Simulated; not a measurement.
Is this B2Se3 stable against decomposition?

All numbers below come from DFT PBE, scalar-relativistic, plane waves, PAW. All cells share a 420 eV cutoff and Γ-centred k meshes spaced at most about 0.3 Å⁻¹ (about 0.25 or finer for metals, 2π included). No spin polarisation.

Energies over the elements count from the elements' standard structures at the same level, with no fitted energy shifts.

These are static total energies at zero pressure. Weakly bound directions are ill-defined at this level, which has no dispersion term (B2Se3 P-3m1, BSe2 P2_1/c). The reference form of Se is held partly by dispersion forces, which this level lacks.

The competitors are the elements and 2 reference phases of this chemical system (from databases or known types: BSe, BSe2), relaxed at the same level; other known phases may be missing.

The candidate was reached from: Al3Cu2 type (P-3m1).

```cif
data_structure
_symmetry_space_group_name_H-M 'P 1'
_symmetry_Int_Tables_number 1
_cell_length_a 3.5572
_cell_length_b 3.5572
_cell_length_c 8.4639
_cell_angle_alpha 90.000
_cell_angle_beta 90.000
_cell_angle_gamma 120.000
_cell_volume 92.75
loop_
_atom_site_label
_atom_site_type_symbol
_atom_site_fract_x
_atom_site_fract_y
_atom_site_fract_z
_atom_site_occupancy
B1 B 0.33333 0.66667 0.58849 1
B2 B 0.66667 0.33333 0.41151 1
Se1 Se 0.00000 0.00000 0.00000 1
Se2 Se 0.33333 0.66667 0.33751 1
Se3 Se 0.66667 0.33333 0.66249 1
```

**Question.** Into what would it decompose?

**Answer.** Its formation energy is 0.786 eV/atom. The lowest competing mixture at this composition is this:

```json
{"phase": "B", "space group": "-", "source": "element", "share of atoms": "0.1000", "ΔE_f (eV/atom)": "0.000"}
{"phase": "BSe2", "space group": "P2_1/c (No. 14)", "source": "Materials Project", "share of atoms": "0.9000", "ΔE_f (eV/atom)": "-0.144"}
```

The mixture lies at -0.130 eV/atom, and the candidate lies 0.92 eV/atom above it. The candidate matches no cell in the subsets of the Crystallography Open Database and the Materials Project at hand. A phase this far over the hull is unlikely to be made.
